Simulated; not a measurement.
An input:

Input:
```yaml
crystal:
  lattice:
    - [-3.123365031, 3.123365031, 5.8211729828]
    - [3.123365031, -3.123365031, 5.8211729828]
    - [3.123365031, 3.123365031, -5.8211729828]
  atoms:
    - { symbol: Nb, position: [0.0, 0.0, 0.0] }
    - { symbol: Nb, position: [0.5, 0.5, 0.0] }
    - { symbol: Nb, position: [0.8070571125, 0.3070571125, 0.8392486657] }
    - { symbol: Nb, position: [0.1929428875, 0.6929428875, 0.1607513343] }
    - { symbol: Nb, position: [0.3070571125, 0.4678084468, 0.5] }
    - { symbol: Nb, position: [0.6929428875, 0.5321915532, 0.5] }
    - { symbol: Nb, position: [0.4678084468, 0.9678084468, 0.1607513343] }
    - { symbol: Nb, position: [0.5321915532, 0.0321915532, 0.8392486657] }
    - { symbol: Nb, position: [0.9678084468, 0.8070571125, 0.5] }
    - { symbol: Nb, position: [0.0321915532, 0.1929428875, 0.5] }
    - { symbol: Si, position: [0.25, 0.25, 0.0] }
    - { symbol: Si, position: [0.75, 0.75, 0.0] }
    - { symbol: B, position: [0.1123689285, 0.6123689285, 0.724737857] }
    - { symbol: B, position: [0.8876310715, 0.3876310715, 0.275262143] }
    - { symbol: B, position: [0.6123689285, 0.8876310715, 0.5] }
    - { symbol: B, position: [0.3876310715, 0.1123689285, 0.5] }
kpoints:
  mp_grid: { grid: [9, 9, 9] }
hamiltonian:
  xc: r2scan
  pseudopotentials: { kind: paw }
scf:
  occupations: { method: gaussian, width: 0.05 }
relax:
  f_tol: 0.01
  max_steps: 60
  cell: { stress_tol: 0.015 }
output: { eigenvalues: true }
```

### Question
How many symmetry operations and irreducible k-points will the run report?

### Answer
16 operations, 75 of 729 k-points.

### Question
With a cutoff of 500 eV, how many plane waves at Γ?

### Answer
5753.

It took about 11 core-minutes (a rough figure) on shared server cores.

Space group I4/mcm. The first step of the workflow began from a Materials Project structure, measured or hypothetical; the Crystallography Open Database copy checked does not list it. Whether it is the stable phase at ambient conditions was not checked. The r²SCAN relaxation kept the symmetry of its start; whether a distortion lowers the energy is not shown. The run is not spin-polarised.

Potentials: the later of the program's two PAW sets.

The program is a plane-wave DFT code.
